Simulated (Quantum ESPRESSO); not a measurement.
YVO$_{4}$: field gradients at the nuclei

```xyz
12
Lattice="-3.5673 3.5673 3.1483 3.5673 -3.5673 3.1483 3.5673 3.5673 -3.1483" Properties=species:S:1:pos:R:3 pbc="T T T"
Y      0.0000     0.0000     0.0000
Y      0.0000     3.5673     1.5742
V      0.0000     0.0000     3.1483
V      3.5673     0.0000     1.5742
O      4.8845     0.0000     0.4751
O      0.0000     1.3171     2.0493
O      2.2502     0.0000     0.4751
O      3.5673     2.2502    -1.0991
O      1.3171     0.0000     4.2474
O      3.5673    -1.3171     2.6733
O      2.2502     3.5673     1.0991
O      3.5673     1.3171     2.6733
```
The cell comes from the Materials Project (a computed structure). It is YVO4 in I4₁/amd; whether this form has been observed was not checked. Stability against distortions was not tested. The run has no spin polarisation.

Computed: field gradients by a PBE PAW density (pw.x of a modified build of Quantum ESPRESSO, JTH datasets) with the all-electron reconstruction of Petrilli and co-workers, 22.5 Ha, k-mesh 5×5×5 through Γ.

| site | site symmetry | Vzz (10²¹ V/m²) | η_Q | ∣C_Q∣ (MHz) |
|---|---|---|---|---|
| Y (atoms 1, 2) | -4m2 | 4.35 | 0.00 | – |
| V (atoms 3, 4) | -4m2 | -4.30 | 0.00 | 5.41 (⁵¹V) |
| O (atoms 5, 6, 7, 8, 9, 10, …) | m | 1.73 | 0.95 | 1.07 (¹⁷O) |

Quadrupole moments taken as inputs (sizes, barn, from the tables of PySCF and pymatgen): ⁵¹V 0.052, ¹⁷O 0.0256.

Convention: |Vzz| is the largest principal value, η_Q = (Vxx − Vyy)/Vzz, |C_Q| = |eQVzz/h|. Cores are frozen. Against all-electron runs on small test molecules, this scheme's |Vzz| missed by −2 to +6 % on O. Y, V had no test against all-electron runs. Where η passes 0.9 the sign of Vzz means little. Static lattice: thermal averaging is not included.
